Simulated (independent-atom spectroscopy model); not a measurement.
## X-ray reflectivity of InSb / CdTe / SrTiO₃

Calculated: specular X-ray reflectivity by Parratt recursion with Névot-Croce roughness and Henke factors; no beam divergence or background; θ is the grazing angle of incidence, not 2θ. Photon energy 6930.3 eV; layers from the top.

| layer | density (g/cm³) | thickness (nm) | roughness of its top (nm) |
| --- | --- | --- | --- |
| InSb | 5.33 | 11.5 | 0.96 |
| CdTe | 5.63 | 2.06 | 0.68 |
| SrTiO₃ | 5.12 | substrate | 0.42 |

| θ (°) | log₁₀ R |
| --- | --- |
| 0.1 | -0.04 |
| 0.15 | -0.06 |
| 0.2 | -0.08 |
| 0.25 | -0.12 |
| 0.3 | -0.18 |
| 0.35 | -0.38 |
| 0.4 | -0.95 |
| 0.45 | -1.26 |
| 0.5 | -1.58 |
| 0.55 | -1.89 |
| 0.6 | -2.14 |
| 0.65 | -2.31 |
| 0.7 | -2.45 |
| 0.75 | -2.62 |
| 0.8 | -2.83 |
| 0.85 | -3.07 |
| 0.9 | -3.27 |
| 0.95 | -3.39 |
| 1 | -3.45 |
| 1.05 | -3.53 |
| 1.1 | -3.67 |
| 1.15 | -3.89 |
| 1.2 | -4.18 |
| 1.25 | -4.46 |
| 1.3 | -4.55 |
| 1.35 | -4.51 |
| 1.4 | -4.50 |
| 1.45 | -4.58 |
| 1.5 | -4.77 |
| 1.55 | -5.10 |
| 1.6 | -5.60 |
| 1.65 | -5.98 |
| 1.7 | -5.73 |
| 1.75 | -5.53 |
| 1.8 | -5.49 |
| 1.85 | -5.61 |
| 1.9 | -5.88 |
| 1.95 | -6.38 |
| 2 | -7.57 |
| 2.05 | -7.28 |
| 2.1 | -6.63 |
| 2.15 | -6.44 |
| 2.2 | -6.46 |
| 2.25 | -6.63 |
| 2.3 | -6.96 |
| 2.35 | -7.48 |
| 2.4 | -7.80 |
| 2.45 | -7.50 |
| 2.5 | -7.30 |
| 2.55 | -7.27 |

The reflectivity stays below one half from 0.35° on. Away from its ends the grid shows 4 minima deeper than 0.02 in log₁₀ R, and log₁₀ R is -7.3 at 2.55°.
